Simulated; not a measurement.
# Ti₅CuSb₃: do the settings matter for the field gradients?

This input was run with an electronic-structure code:

```yaml
crystal:
  lattice:
    - [8.1534801005, 0.0, 0.0]
    - [-4.0767400502, 7.0611208963, 0.0]
    - [0.0, 0.0, 5.47802548]
  atoms:
    - { symbol: Ti, position: [0.3333333333, 0.6666666667, 0.0] }
    - { symbol: Ti, position: [0.6666666667, 0.3333333333, 0.0] }
    - { symbol: Ti, position: [0.6666666667, 0.3333333333, 0.5] }
    - { symbol: Ti, position: [0.3333333333, 0.6666666667, 0.5] }
    - { symbol: Ti, position: [0.73332355, 0.0, 0.75] }
    - { symbol: Ti, position: [0.0, 0.73332355, 0.75] }
    - { symbol: Ti, position: [0.26667645, 0.26667645, 0.75] }
    - { symbol: Ti, position: [0.26667645, 0.0, 0.25] }
    - { symbol: Ti, position: [0.0, 0.26667645, 0.25] }
    - { symbol: Ti, position: [0.73332355, 0.73332355, 0.25] }
    - { symbol: Cu, position: [0.0, 0.0, 0.5] }
    - { symbol: Cu, position: [0.0, 0.0, 0.0] }
    - { symbol: Sb, position: [0.38336211, 0.0, 0.75] }
    - { symbol: Sb, position: [0.0, 0.38336211, 0.75] }
    - { symbol: Sb, position: [0.61663789, 0.61663789, 0.75] }
    - { symbol: Sb, position: [0.61663789, 0.0, 0.25] }
    - { symbol: Sb, position: [0.0, 0.61663789, 0.25] }
    - { symbol: Sb, position: [0.38336211, 0.38336211, 0.25] }
kpoints:
  mp_grid: { grid: [5, 5, 6] }
scf:
  occupations: { method: fermi_dirac, width: 0.05 }
  convergence: { dr2_threshold: 0.0001 }
  mixing: { algorithm: anderson, beta: 0.7 }
hamiltonian:
  xc: pbe
  pseudopotentials: { kind: paw }
output:
  forces: true
  stress: true
  populations: true
  efg:
    quadrupole_moments_barn: { Ti: 0.247, Cu: -0.22, Sb: -0.543 }
    contact_densities: true
```

```sh
dft run input.yaml --threads 2 --pin off --max-ram 5120MiB --backend cpu --events-out ev --progress --plain --runs-dir out
```

It converged. Of its output the block on the nuclei alone is shown, without the SCF iterations, energies, forces and stress (one atom of each set):

```
--- PAW observables at the nuclei: V_zz in 10²¹ V/m², potentials from the cell's mean, atoms counted from 1 ---
  atom   1  Ti V_zz =    -2.979509   η = 0.0000   by run symmetry: allowed   C_q = -17.7949 MHz
            electrostatic potential = -2533.975480 V   contact ρ = 56781.305036 e/Å³
  atom   5  Ti V_zz =    -1.572115   η = 0.2332   by run symmetry: allowed   C_q = -9.3894 MHz
            electrostatic potential = -2533.715752 V   contact ρ = 56780.505161 e/Å³
  atom  11  Cu V_zz =    -0.825212   η = 0.0000   by run symmetry: allowed   C_q = +4.3898 MHz
            electrostatic potential = -3761.830783 V   contact ρ = 147580.012272 e/Å³
  atom  13  Sb V_zz =    -5.906840   η = 0.9748   by run symmetry: allowed   C_q = +77.5549 MHz
            electrostatic potential = -8414.375762 V   contact ρ = 1350040.273261 e/Å³
```

Question: Can these gradients be trusted, and how do they compare with a run on standard settings?

Answer: They agree with the standard run. Against the standard input the change is `scf.convergence.dr2_threshold`: not typed → 0.0001; `scf.mixing.algorithm`: not typed → anderson; `scf.mixing.beta`: not typed → 0.7. A site carries the number of its first atom; V_zz in 10²¹ V/m².

```tsv
site	atom	V_zz standard	η standard	V_zz here	η here
Ti1	1	-2.98	0.00	-2.98	0.00
Ti5	5	-1.57	0.23	-1.57	0.23
Cu	11	-0.83	0.00	-0.83	0.00
Sb	13	-5.91	0.97	-5.91	0.97
```

All printed values agree. SCF iterations: 8 and 7. New warnings: force scf threshold loose, stress scf threshold loose. In the changed run the SCF threshold is loose, yet the gradients stay close to the reference.

On the reference run: The run finds no gap above 0.1 eV (a metal, or nearly one), so the gradients can move by 10 % or more with the k-mesh. Without spin–orbit coupling (the program notes it for Sb) the gradients can shift by some per cent, and by up to a factor of two, as the program warns. With these PAW files V_zz is typically within 2 to 3 % of all-electron values, but misses above 10 % occur on Sb.

Cost: of two timed runs behind this (inputs of 18 atoms), the shorter took 61 s of wall time and the longer 62 s, on 2 threads of Arm Neoverse V1. The hosts were shared, and the program was a development build.
